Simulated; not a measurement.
A generated cell, not matched to a known phase here, of Bi2S: Cmcm (No. 63), oS12; a = 5.4299 Å, b = 7.5402 Å, c = 8.1780 Å, α = β = γ = 90.00°; Bi 4a (0.000, 0.000, 0.000); Bi 4c (0.000, 0.336, 0.250); S 4c (0.000, 0.745, 0.250). The numbers are results of PBEsol (plane waves to 420 eV, PAW, scalar-relativistic), not measurements. Element references, the lowest calculated here: S (Fddd), Bi (R-3m).

Total energies (eV/atom, σ → 0; comparable only within this code, potentials and settings):

| phase | E (eV/atom) |
|---|---|
| Bi2S (Cmcm) | -8457.927 |
| S (Fddd) | -884.892 |
| Bi (R-3m) | -12244.466 |

Question: What is the formation energy of this Cmcm form of Bi2S from the elements?

Answer: E_f = -8457.927 − [2 × (-12244.466) + 1 × (-884.892)] / 3 = 0.01 eV/atom (0.0 eV per formula unit).

A lower structure of this composition may exist.

Static energies, no anion corrections, no zero-point energy. Values are rounded to 0.01 eV/atom. Not shown to be the ambient phase of their composition (a lower form may be missing, and a cell relaxed within its start's symmetry can be a saddle point): Bi2S (Cmcm). Spin-orbit coupling is missing from these energies, which matters for elements this heavy. The compounds carry no spin polarisation.
